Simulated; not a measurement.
## Er3H: balancing the decomposition

Theory: DFT PBE, scalar-relativistic, plane waves, PAW, and for the lanthanide a 4f-in-core norm-conserving potential. Settings: cutoff 770 eV, Γ-centred meshes spaced at most about 0.3 Å⁻¹, and about 0.25 Å⁻¹ or finer for metals (2π included), Gaussian smearing. No spin polarisation.

Formation energies are uncorrected and refer to the elements' standard structures at the same level (H₂ as a molecule).

These are static total energies at zero pressure. With hydrogen, zero-point motion can shift formation energies by some tens of meV/atom.

A trial structure of Er3H (reached from: Ru3W type (P6_3/mmc); relaxed: space group P6_3/mmc (No. 194), a = 8.350 Å, c = 3.322 Å) has a formation energy of 0.225 eV/atom. At its composition the lowest mixture among the elements and 2 reference phases computed alike (others may be missing) consists of these:

```json
{"phase": "Er (solid)", "source": "element", "ΔE_f (eV/atom)": "0.000"}
{"phase": "ErH2 (Fm-3m)", "source": "COD", "ΔE_f (eV/atom)": "-0.688"}
```

Problem. Write the balanced decomposition and find its energy per atom, per formula unit and per mole of formula units.

Solution. Balancing Er and H gives 2 Er3H → 5 Er + ErH2. The left side holds 8 atoms, and the products take 5/8 (Er) and 3/8 (ErH2) of them. The mixture therefore lies at 5/8 × (0.000) + 3/8 × (-0.688) = -0.258 eV/atom. The reaction energy is -0.258 − (0.225) = -0.483 eV/atom. Times 4 atoms that is -1.932 eV per Er3H, and times 96.485 it is -186 kJ per mole of Er3H. Decomposition is downhill, so the trial structure is unstable against this mixture.

The lanthanide is trivalent by construction, without f bands, f moments or other valences. The reference runs of the other elements, and any phases without the lanthanide, used 420 eV, which shifts energies against them by under 10 meV/atom. The lanthanide's reference is the lowest of its hcp, dhcp and fcc cells.
